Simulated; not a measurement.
## ZrO2: computed property card

ZrO$_{2}$:
```xyz
12
Lattice="7.5801 0.0000 0.0000 0.0000 3.3988 0.0000 0.0000 0.0000 5.3491" Properties=species:S:1:pos:R:3 pbc="T T T"
Zr     6.2966     0.8497     0.7767
Zr     1.2835     2.5491     4.5724
Zr     5.0735     2.5491     3.4512
Zr     2.5066     0.8497     1.8978
O      0.8383     0.8497     0.5729
O      6.7418     2.5491     4.7761
O      2.9518     2.5491     3.2474
O      4.6283     0.8497     2.1016
O      2.7178     2.5491     0.6849
O      4.8622     0.8497     4.6642
O      1.0722     0.8497     3.3594
O      6.5079     2.5491     1.9896
```

Space group Pnma (No. 62); conventional cell a = 7.580 Å, b = 3.399 Å, c = 5.349 Å, α = 90.00°, β = 90.00°, γ = 90.00°.

Method: DFT-LDA with PAW potentials. The cell and atoms are relaxed at this level. Other levels are named where they apply.

Cell and energy:

| Quantity | Result |
|---|---|
| Volume per atom | 11.48 Å³ |
| Density | 5.94 g/cm³ |
| Formation energy from the elements (no fitted shifts) | -3602 meV/atom |

Electronic structure:

| Item | Result |
|---|---|
| Band gap | 4.17 eV (indirect) |
| Valence-band maximum | on the Y–Γ line, 24 % of the way from Y (k = 0.000, 0.380, 0.000 in fractions of the reciprocal vectors) |
| Conduction-band minimum | at Γ |
| Smallest direct gap on the standard path | 4.33 eV |
| Electron effective mass | 1.0, 1.4, 3.6 mₑ (principal values) |

Mechanics:

| Quantity | Value |
|---|---|
| Bulk modulus (Birch–Murnaghan fit) | 173 GPa |
| Pressure derivative B′ | 4.2 |
| Elastic constants (relaxed ions, GPa) | C11 = 279, C22 = 315, C33 = 303, C12 = 128, C13 = 128, C23 = 82.0, C44 = 92.7, C55 = 58.0, C66 = 129 |
| Mechanical stability | stable (all eigenvalues of C positive) |
| Hill bulk and shear moduli | 175 and 89.4 GPa |
| Young's modulus | 229 GPa |
| Poisson's ratio | 0.28 |
| Debye temperature from the elastic constants | 570 K |

Dielectric response:

| Quantity | Result |
|---|---|
| Electronic dielectric constant ε∞ (DFPT) | 4.83 (xx), 5.26 (yy), 5.15 (zz) |
| Static dielectric constant ε0 (ions relaxed, cell fixed) | 14.0 (xx), 20.2 (yy), 15.5 (zz) |
| Born charges (a third of the trace) | Zr +5.08, O -2.59 to -2.49 e |

Phonons:

| Property | Value |
|---|---|
| Highest zone-centre frequency (without LO–TO term) | 714 cm⁻¹ |
| Zone-centre stability | no imaginary mode at Γ |

The first step of the workflow began from a Materials Project structure, measured or hypothetical; the Crystallography Open Database copy checked does not list it. It is not the phase usual at ambient conditions (space group No. 14). Symmetry was held in the LDA relaxation. No spin polarisation was allowed. The references are the lowest solids computed at this level, not always the standard phases (solids in place of the gases). Scalar-relativistic: spin–orbit coupling is off unless named, which matters more the heavier the elements.

Potentials: the later of the program's two PAW sets.
